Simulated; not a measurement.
The relaxed structure here is a generated cell of Zr: the first start was made by placing the elements on the sites of a structure type, and the end was not matched to a known phase here, so it may be hypothetical. Known forms of Zr include space group No. 194.

One stationary structure of Zr. Space group I4₁/amd (No. 141), AFLOW prototype A_tI4_141_a (A5, as in Sn). Method: PBE (plane waves to 420 eV, PAW, scalar-relativistic).

```cif
data_Zr4
_chemical_formula_sum 'Zr4'
_space_group_name_H-M_alt 'I41/amd :1'
_space_group_IT_number 141
_space_group_name_Hall 'I 4bw 2bw -1bw'
_cell_length_a 5.54423
_cell_length_b 5.54423
_cell_length_c 3.06882
_cell_angle_alpha 90.000
_cell_angle_beta 90.000
_cell_angle_gamma 90.000
loop_
_atom_site_label
_atom_site_type_symbol
_atom_site_symmetry_multiplicity
_atom_site_Wyckoff_symbol
_atom_site_fract_x
_atom_site_fract_y
_atom_site_fract_z
_atom_site_occupancy
Zr1 Zr 4 a 0.00000 0.00000 0.00000 1
```
(The calculation used a cell of 2 atoms; values per cell refer to that cell.)

```yaml
volume_per_atom: 23.58 Å³
density: 6.42 g/cm³
band_gap: zero (metallic)
Density of states at the Fermi level: about 1.6 states/eV/atom (0.05 eV Fermi–Dirac broadening, 17×17×17 k-mesh)
shortest_distances: Zr–Zr 2.88 Å
k-mesh: 17×17×17
```

Band energies at high-symmetry points (eV from the Fermi level; labels of this space group; no spin-orbit coupling), from −5 eV up to 1.5 eV:

```csv
point,energies
Γ,-2.86 -1.11 -0.69 0.15
X,-2.51 -2.51 -0.48 -0.48 0.81 0.81
M,-2.14 -2.14 0.12 0.12 0.85 0.85
Z,-1.39 -1.39 -0.65 -0.12 0.56 1.14
Z0,-1.39 -1.39 -0.65 -0.12 0.56 1.14
P,-1.83 -1.83 -1.43 -1.43
N,-2.26 -2.13 -0.88 -0.18 1.33
```

No spin polarisation in the result.

The run could not lose the symmetry of its start, so the end can be a saddle point.

All atoms sit on sites fixed by symmetry, so only the cell could relax.
